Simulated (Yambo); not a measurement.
Yambo run on Cd2TeS (space group P3m1, No. 156). The wavefunctions are PBE (stringent potentials; pw.x of Quantum ESPRESSO, ONCV potentials, without SOC) ones on a 3×3×2 mesh (35 occupied bands); a = 4.3481 Å, b = 4.3481 Å, c = 7.1397 Å, α = 90.00°, β = 90.00°, γ = 120.00°.

Yambo input:

```
rim_cut
gw0
dyson
el_el_corr
HF_and_locXC
ppa
em1d
RandQpts= 1000000
RandGvec= 1 Ry
EXXRLvcs= 120 Ry
VXCRLvcs= 480 Ry
Chimod= "HARTREE"
% BndsRnXp
 13 | 416 |
%
NGsBlkXp= 12 Ry
% LongDrXp
 1.0 | 1.0 | 1.0 |
%
PPAPntXp= 27.2114 eV
% GbndRnge
 1 | 416 |
%
GTermKind= "none"
DysSolver= "n"
ExtendOut
% QPkrange
 1 | 1 | 35 | 36 |
%
```

k points by index: 1 = Γ.

The o-*.qp file then holds:

```
#    K-point    Band    Eo [eV]    E [eV]    E-Eo [eV]    Vxc [eV]    Vnlxc [eV]    Sc|Eo [eV]    Sc|E [eV]    dSc/dw|Eo [eV]    Re(Z)    Im(Z)
#
    1    35    0.000000    -0.626993    -0.626993    -14.41149    -16.60912    1.408405    1.570632    -7.039576    0.794468    -0.001404
    1    36    0.102922    0.141189    0.038267    -11.06414    -7.218735    -3.797873    -3.807139    -6.570171    0.805508    -0.001365
```
(The two width columns are left out.) Convergence of these settings isn't established.

Geometry relaxed with PBEsol.

The structure is a Materials Project entry; no match was found in the copy of COD used, and its stability was not checked.
